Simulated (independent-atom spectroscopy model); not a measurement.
X-ray reflectivity of VO₂ / CoSi₂ / GaN

Model calculation of the specular X-ray reflectivity by Parratt recursion with Névot-Croce roughness and Henke factors; no beam divergence or background; θ is the grazing angle of incidence, not 2θ. Photon energy 8047.8 eV; layers from the top.

```
layer  density (g/cm³)  thickness (nm)  roughness of its top (nm)
  VO₂             4.43            4.85                       0.54
CoSi₂             4.46            3.97                       0.56
  GaN             6.15       substrate                       0.49
```

```tsv
θ (°)	log₁₀ R
0.1	-0.02
0.15	-0.03
0.2	-0.05
0.25	-0.07
0.3	-0.13
0.35	-1.36
0.4	-1.86
0.45	-1.72
0.5	-1.77
0.55	-1.92
0.6	-2.14
0.65	-2.42
0.7	-2.78
0.75	-3.16
0.8	-3.41
0.85	-3.37
0.9	-3.27
0.95	-3.24
1	-3.28
1.05	-3.39
1.1	-3.56
1.15	-3.81
1.2	-4.10
1.25	-4.38
1.3	-4.45
1.35	-4.37
1.4	-4.28
1.45	-4.26
1.5	-4.31
1.55	-4.42
1.6	-4.61
1.65	-4.87
1.7	-5.20
1.75	-5.47
1.8	-5.47
1.85	-5.32
1.9	-5.21
1.95	-5.19
2	-5.23
2.05	-5.35
```

The reflectivity stays below one half from 0.35° on. Away from its ends the grid shows 4 minima deeper than 0.02 in log₁₀ R, and log₁₀ R is -5.3 at 2.05°.
